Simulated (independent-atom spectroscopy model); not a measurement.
CsSbWO₆: photoelectron survey

Material: CsSbWO₆, density 6.207 g/cm³ (from a DFT-relaxed cell). Simulated without chemical shifts from Dirac-Slater cross sections, dipole angular factors and TPP-2M paths; analyser transmission is flat. The TPP-2M gap parameter is set to 0, which shortens the paths if the solid is an insulator. Listed are full shells bound by more than 14 eV, with kinetic energy above 150 eV and area above 1 % of the strongest (a doublet is listed only if both partners pass the cuts on binding and kinetic energy, and then whole if its stronger partner passes 1 %); Auger lines and the 2s levels of N, O and F are left out, and shallow levels are bands in real solids.

Conditions: photon energy 1486.7 eV, 54.7° between source and analyser.

| binding energy (eV) | assignment | relative intensity |
| --- | --- | --- |
| 22.7 | Cs 5s | 1.3 |
| 31.4 | W 4f7/2 | 37.6 |
| 32.1 | Sb 4d5/2 | 12.8 |
| 33.3 | Sb 4d3/2 | 8.9 |
| 33.6 | W 4f5/2 | 29.6 |
| 36.8 | W 5p3/2 | 5.6 |
| 45.3 | W 5p1/2 | 2.5 |
| 75.6 | W 5s | 2.6 |
| 77.5 | Cs 4d5/2 | 21.0 |
| 79.8 | Cs 4d3/2 | 14.6 |
| 95.6 | Sb 4p | 19.2 |
| 153.2 | Sb 4s | 5.5 |
| 161.3 | Cs 4p3/2 | 16.5 |
| 172.4 | Cs 4p1/2 | 8.1 |
| 232.3 | Cs 4s | 6.7 |
| 243.5 | W 4d5/2 | 59.3 |
| 255.9 | W 4d3/2 | 40.7 |
| 423.6 | W 4p3/2 | 28.5 |
| 490.4 | W 4p1/2 | 11.0 |
| 528.2 | Sb 3d5/2 | 81.2 |
| 532.0 | O 1s | 88.0 |
| 537.5 | Sb 3d3/2 | 55.8 |
| 594.1 | W 4s | 8.8 |
| 726.6 | Cs 3d5/2 | 100.0 |
| 740.5 | Cs 3d3/2 | 68.2 |
| 766.4 | Sb 3p3/2 | 40.5 |
| 812.7 | Sb 3p1/2 | 18.7 |
| 940.0 | Sb 3s | 11.5 |
| 1003.0 | Cs 3p3/2 | 36.1 |
| 1071.0 | Cs 3p1/2 | 15.2 |
| 1211.0 | Cs 3s | 8.2 |
